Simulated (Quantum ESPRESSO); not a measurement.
Field gradients of NaTaO₃ from PBE PAW (JTH datasets; density from pw.x of a modified build of Quantum ESPRESSO, gradients reconstructed from it by a script). The input of pw.x:

```
&CONTROL
  calculation = 'scf'
  prefix = 'x'
  pseudo_dir = './pseudo'
  outdir = './out'
  tprnfor = .true.
/
&SYSTEM
  ibrav = 0
  nat = 10
  ntyp = 3
  ecutwfc = 60
  ecutrho = 240
  occupations = 'fixed'
  nbnd = 44
/
&ELECTRONS
  conv_thr = 1e-11
/
ATOMIC_SPECIES
Na 22.990 Na.GGA_PBE-JTH.UPF
Ta 180.948 Ta.GGA_PBE-JTH.UPF
O 15.999 O.GGA_PBE-JTH.UPF
CELL_PARAMETERS angstrom
    5.477130000000     0.000000000000     0.000000000000
    0.000000000000     5.477130000000     0.000000000000
    0.000000000000     0.000000000000     3.959140000000
ATOMIC_POSITIONS crystal
Na     0.000000000000     0.500000000000     0.500000000000
Na     0.500000000000     0.000000000000     0.500000000000
Ta     0.000000000000     0.000000000000     0.000000000000
Ta     0.500000000000     0.500000000000     0.000000000000
O      0.696620000000     0.196620000000     0.000000000000
O      0.303380000000     0.803380000000     0.000000000000
O      0.803380000000     0.696620000000     0.000000000000
O      0.196620000000     0.303380000000     0.000000000000
O      0.000000000000     0.000000000000     0.500000000000
O      0.500000000000     0.500000000000     0.500000000000
K_POINTS automatic
4 4 6 0 0 0
```
The geometry is a computed Materials Project entry, not a measured one. It is NaTaO3 in P4/mbm; whether this form has been observed was not checked. Stability against distortions was not tested. The run has no spin polarisation.

Vzz is the sum of three terms, each taken along its main axis: the smooth valence density, the ions (nucleus and frozen core) with the augmentation charges of all other spheres, and the all-electron minus smooth density in the atom's own sphere. The split hangs on the datasets.  Cores are frozen. Against all-electron runs on small test molecules, this scheme's |Vzz| missed by −2 to +6 % on O. Na, Ta had no test against all-electron runs. Spin–orbit coupling is left out, a limit on Ta.

| site | smooth valence density | ions and other spheres | own sphere | Vzz (a.u.) |
|---|---|---|---|---|
| Na (atoms 1, 2) | 0.073 | -0.064 | … | … |
| Ta (atoms 3, 4) | 0.012 | -0.010 | … | … |
| O1 (atoms 5, 6, 7, 8) | -0.412 | 0.465 | … | … |
| O2 (atoms 9, 10) | -0.466 | 0.519 | … | … |

Question: Complete the blanks.

Answer: 
- Na (atoms 1, 2), own sphere: 0.100
- Na (atoms 1, 2), Vzz (a.u.): 0.109
- Ta (atoms 3, 4), own sphere: 0.045
- Ta (atoms 3, 4), Vzz (a.u.): 0.046
- O1 (atoms 5, 6, 7, 8), own sphere: 0.082
- O1 (atoms 5, 6, 7, 8), Vzz (a.u.): 0.135
- O2 (atoms 9, 10), own sphere: 0.074
- O2 (atoms 9, 10), Vzz (a.u.): 0.127
